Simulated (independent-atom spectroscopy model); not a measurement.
Neutron scattering length density of TiN

Material: TiN, density 5.22 g/cm³ (nominal value). Calculated from tabulated bound coherent scattering lengths (real part) and cross sections, with absorption scaled as 1/v; nuclear scattering only.

Wavelength 1 Å.

```
Scattering length density                                : 3.04 × 10⁻⁶ Å⁻²
Critical q                                               : 0.0124 Å⁻¹
Absorption coefficient                                   : 0.226 cm⁻¹
Incoherent coefficient                                   : 0.171 cm⁻¹
N × coherent cross section (no crystal structure)        : 0.634 cm⁻¹
1/e length, absorption and incoherent                    : 25.2 mm
X-ray scattering length density at Cu Kα (rₑNΣf₁, Henke) : 41.9 × 10⁻⁶ Å⁻²
```
